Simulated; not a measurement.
Given:

GdScO3:
```yaml
crystal:
  lattice:
    - [5.74916, 0.00000, 0.00000]
    - [0.00000, 7.94479, 0.00000]
    - [0.00000, 0.00000, 5.47919]
  atoms:
    - { symbol: O, position: [0.44975, 0.25000, 0.12214] }
    - { symbol: O, position: [0.05025, 0.75000, 0.62214] }
    - { symbol: O, position: [0.94975, 0.25000, 0.37786] }
    - { symbol: O, position: [0.55025, 0.75000, 0.87786] }
    - { symbol: Sc, position: [0.00000, 0.00000, 0.50000] }
    - { symbol: Sc, position: [0.50000, 0.00000, 0.00000] }
    - { symbol: Sc, position: [0.50000, 0.50000, 0.00000] }
    - { symbol: Sc, position: [0.00000, 0.50000, 0.50000] }
    - { symbol: O, position: [0.19549, 0.56388, 0.19310] }
    - { symbol: O, position: [0.30451, 0.43612, 0.69310] }
    - { symbol: O, position: [0.69549, 0.93612, 0.30690] }
    - { symbol: O, position: [0.80451, 0.06388, 0.80690] }
    - { symbol: O, position: [0.80451, 0.43612, 0.80690] }
    - { symbol: O, position: [0.69549, 0.56388, 0.30690] }
    - { symbol: O, position: [0.30451, 0.06388, 0.69310] }
    - { symbol: O, position: [0.19549, 0.93612, 0.19310] }
    - { symbol: Gd, position: [0.43940, 0.75000, 0.48191] }
    - { symbol: Gd, position: [0.06060, 0.25000, 0.98191] }
    - { symbol: Gd, position: [0.93940, 0.75000, 0.01809] }
    - { symbol: Gd, position: [0.56060, 0.25000, 0.51809] }
```
The run is spin-polarised; directions of the spins, atom by atom: 0 0 0 0 0 0 0 0 0 0 0 0 0 0 0 0 ↑ ↑ ↑ ↑.

This is the r²SCAN-relaxed structure. Cartesian axes are those of the cell as given.

**Question.** All from plane-wave PAW r²SCAN, unless another level is named. Estimate the Hill bulk and shear moduli.

**Answer.** 177 and 88.5 GPa.

**Question.** What about the elastic constants (relaxed ions, GPa)?

**Answer.** C11 = 326, C22 = 249, C33 = 298, C12 = 122, C13 = 130, C23 = 115, C44 = 86.0, C55 = 85.4, C66 = 106.

Space group Pnma. The cell was relaxed with r²SCAN under the symmetry of its start. Spin order of the final state: ferromagnetic, chosen from 3 collinear starts compared on coarse meshes (ties went to the first, and starts can fall back to one state), not a proven ground state. The 4f shell is in the valence, and the state reached may lie above the lowest one. Other orbital occupations within this spin state were not tried. No Hubbard U is applied. Spin–orbit coupling is left out wherever it is not named.

Potentials: the later of the program's two PAW sets.
